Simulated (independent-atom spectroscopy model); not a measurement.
AlAg: neutron scattering length density

Material: AlAg, density 6.518 g/cm³ (from a cell in the Crystallography Open Database). Computed from tabulated neutron scattering lengths and cross sections; absorption goes as the wavelength, and magnetic scattering is left out.

Input settings:

```yaml
task: "neutron"
elements: ["Al", "Ag"]
counts: [1, 1]
density: 6.518   # g/cm^3
wavelength: 4.0   # A
hydrogen: "none present"
```

Wavelength 4 Å.

| Quantity | Value |
| --- | --- |
| Scattering length density | 2.73 × 10⁻⁶ Å⁻² |
| Critical q | 0.0117 Å⁻¹ |
| Absorption coefficient | 4.11 cm⁻¹ |
| Incoherent coefficient | 0.0171 cm⁻¹ |
| N × coherent cross section (no crystal structure) | 0.172 cm⁻¹ |
| 1/e length, absorption and incoherent | 2.42 mm |
| X-ray scattering length density at Cu Kα (rₑNΣf₁, Henke) | 49.5 × 10⁻⁶ Å⁻² |
